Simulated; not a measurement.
YbSe:
```cif
data_SeYb
_chemical_formula_sum 'Yb1 Se1'
_space_group_name_H-M_alt 'P 1'
_space_group_IT_number 1
_cell_length_a 4.11829
_cell_length_b 4.11829
_cell_length_c 4.11829
_cell_angle_alpha 60.000
_cell_angle_beta 60.000
_cell_angle_gamma 60.000
loop_
_space_group_symop_operation_xyz
  'x, y, z'
loop_
_atom_site_label
_atom_site_type_symbol
_atom_site_fract_x
_atom_site_fract_y
_atom_site_fract_z
_atom_site_occupancy
Yb1 Yb 0.50000 0.50000 0.50000 1
Se1 Se 0.00000 0.00000 0.00000 1
```

Relaxed with r²SCAN.

Question: Tabulate the valence density and the electron localisation function along the shortest Yb–Se contact (2.91 Å), the unnamed program at the r²SCAN level (PAW).

Answer: 

```tsv
distance from Yb (Å)	density (e/Å³)	ELF
0.29	26.32	0.75
0.44	15.21	0.81
0.58	7.26	0.80
0.73	3.04	0.72
0.87	1.25	0.56
1.02	0.56	0.32
1.16	0.30	0.13
1.31	0.22	0.10
1.46	0.23	0.24
1.60	0.29	0.56
1.75	0.40	0.74
1.89	0.57	0.79
2.04	0.81	0.81
2.18	1.46	0.78
2.33	3.45	0.67
2.48	9.02	0.47
2.62	21.07	0.24
```

The density is the valence pseudo-density with augmentation charge, so density and ELF within about 1 Å of a nucleus are not all-electron values.

Space group Fm-3m (rock salt). The workflow started from an entry of the Crystallography Open Database (COD). Its standing as an ambient phase is unchecked. The r²SCAN relaxation kept the symmetry of its start; its stability against distortions is not shown here. The workflow began spin-polarised and lost its moments. The 4f shell is in the valence. No Hubbard U is applied. Spin–orbit coupling is left out wherever it is not named.

Potentials: the later of the program's two PAW sets.
